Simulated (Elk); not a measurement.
## Doping TeAs through the nuclear charge of Te

In a virtual crystal each site holds one averaged atom with a fractional nuclear charge, a model of a random alloy or of doping without local disorder.

The cell is held:

```
cell (Å)
  0.0000 2.9677 2.9677
  2.9677 0.0000 2.9677
  2.9677 2.9677 0.0000
atom  nuclear charge  fractional position
  1  52.00  0.5000 0.5000 0.5000
  2  33.00  0.0000 0.0000 0.0000
```

The cell is Materials Project entry mp-10051, used as a structure alone.

Level of theory: DFT with LDA, scalar-relativistic, in Elk 11.2.3 (with local patches); a Γ-centred 9×9×9 k mesh, Fermi–Dirac smearing of 0.054 eV, R·Kmax = 7.5, lmax = 8, sphere radii Te 2.77, As 2.55 bohr, no spin polarisation. all-electron APW+lo with Dirac cores.

Spin–orbit coupling is left out of the bands (the Dirac cores keep it), which matters for the heavy atoms. Elk's basis wasn't converged run by run.

Atom 1 changes charge, and the electrons follow. A fractional atom takes the basis of the next heavier element. The As 3p3/2 level counts as depth below the Fermi level (valence top where gapped). N(EF) comes from the interpolated density of states, gaps from the mesh and a band path.

```csv
charges,gap (eV),"N(EF), interpolated DOS (states/eV/atom)","sphere electrons − Z, atom 1",interstitial electrons,As 3p3/2 (eV)
51.95 (Sb–Te),0.00,0.79,-1.669,3.019,126.89
52.10 (Te–I),0.00,0.79,-1.666,?,126.89
52.20 (Te–I),0.00,0.78,-1.664,3.014,126.89
52.40 (Te–I),0.00,0.71,-1.661,3.008,126.91
host + 0.40 e on a uniform background,0.00,0.64,-1.541,?,126.96
```

Problem. Give the missing entry: row "52.10 (Te–I)", column "interstitial electrons".

Solution. 3.016.

Problem. Fill in "interstitial electrons" for the row "host + 0.40 e on a uniform background".

Solution. 3.164.

Problem. One more run of the series gave gap (eV) = 0.00, N(EF), interpolated DOS (states/eV/atom) = 0.79, sphere electrons − Z, atom 1 = -1.668, interstitial electrons = 3.018, As 3p3/2 (eV) = 126.88. Which charges did it have?

Solution. 52.00 (Te). Neighbours weren't tried against these numbers.

Problem. Test the rigid-band picture on the row 51.95 (Sb–Te).

Solution. It removes 0.05 electrons a cell. With a mean N(EF) of 1.58 states/eV a cell, rigid bands would move the Fermi level by -0.03 eV. The As 3p3/2 level deepens by +0.01 eV. The two needn't agree, since the added charge also shifts the potential at the watched atom.

Timing: 6 timed runs behind this (inputs of 2 atoms) took 19 s of wall time each, on one thread of Arm Neoverse V1. Launch command: `OMP_NUM_THREADS=1 elk`. The machines were shared, so the times are rough.
